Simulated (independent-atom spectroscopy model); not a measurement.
Calculated with the Sherman equation for a thick sample under monochromatic light: primary fluorescence only, ideal detector. Only a fixed set of main lines is modelled (Kα, Kβ; from Sc Lℓ, Lη, Lα, Lβ1-4,6,15, Lγ1-3; from Gd Mα and Mβ, which are rough), and Siegbahn partners within 80 eV are merged at their weighted mean. Lines under 1 keV or 0.3 % are left out. Conditions: 40 keV photons, incidence 60°, take-off 40° from the surface.

Question: Every element of the compound shows at least one peak. Which elements are present, and in what ratio?

| energy (keV) | relative intensity |
| --- | --- |
| 3.286 | 0.36 |
| 3.604 | 0.63 |
| 24.002 | 41.2 |
| 24.210 | 78.1 |
| 26.111 | 53.1 |
| 26.359 | 100.0 |
| 27.263 | 25.0 |
| 27.863 | 4.7 |
| 29.710 | 18.4 |
| 30.393 | 3.7 |

Answer: InSb. Assignments: 3.286 In Lα1,2, 3.604 Sb Lα1,2, 24.002 In Kα2, 24.210 In Kα1, 26.111 Sb Kα2, 26.359 Sb Kα1, 27.263 In Kβ1,3, 27.863 In Kβ2, 29.710 Sb Kβ1,3, 30.393 Sb Kβ2. In a thick sample the intensity ratios also depend on absorption in the matrix, so the composition follows only by matching a full calculation.
